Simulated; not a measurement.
Na started on a Mg site in cubic perovskite KMgF3, 40 atoms, charge −1

All numbers come from an electronic-structure code (PAW, plane waves, no spin–orbit coupling) at the single k point (¼, ¼, ¼) without its symmetry partners. The atoms were relaxed with PBEsol in a fixed cell; other functionals are single points on those atoms unless said otherwise. The valence top and gap of the host come from its small cell on a dense mesh, with the band extrema sought between the mesh points, lined up by the mean potential, HSE06 (atoms relaxed with HSE06) gap 9.54 eV. The charge correction uses an assumed dielectric constant of 7.

Cell: a = 7.983 Å, b = 7.983 Å, c = 7.983 Å, α = 90.00°, β = 90.00°, γ = 90.00°.

Nearest atoms after relaxation, from the placed atom (for vacancies from the middle of the vacant sites): F at 2.12 Å, F at 2.12 Å, F at 2.12 Å, F at 2.12 Å, F at 2.12 Å, F at 2.12 Å, K at 3.37 Å, K at 3.37 Å.

Chemical potentials μ are those of reference phases of the elements at zero temperature by the same functional (the usual solids, diamond for C, grey Sn, and the molecules H2, N2, O2, F2, Cl2, Br2 and S8).

| functional | E(defect) − E(host) − Σ nμ + q·E_VBM (eV) | monopole (eV) | alignment (eV) | formation energy at E_F = VBM (eV) | moment (μB) | wall time, shared host |
| --- | --- | --- | --- | --- | --- | --- |
| HSE06 (atoms relaxed with HSE06) | 7.80 | 0.37 | -0.03 | 8.14 | 0 (no spin) | 7.2 s on NVIDIA GB200 (relaxation) |

Question: How does the monopole term follow by hand for this cubic cell?

Answer: q²·α·e²/(4πε₀)/(2εL) with the Madelung constant α = 2.837 and e²/4πε₀ = 14.40 eV·Å: 1 × 2.837 × 14.40 / (2 × 7 × 7.983) = 0.37 eV.

HSE06 (atoms relaxed with HSE06) one-electron levels near the gap (the ten most localised at most), from the host's valence top, not corrected for the charge's images:

```tsv
level (eV)	spin	filling	atoms sharing it	element of the atom with most weight
-0.29	both	2.00	13.1	spread
-0.21	both	2.00	10.4	F
-0.21	both	2.00	10.4	F
-0.03	both	2.00	10.5	F
-0.03	both	2.00	10.6	F
-0.02	both	2.00	12.8	spread
```

All elements are taken at their own reference at once; growth conditions shift these energies, within the limits that competing phases set.

The ideal cubic host may itself distort, and that gain is in these energies.

One k point and a cell of this size can leave errors of several tenths of an eV in such numbers.
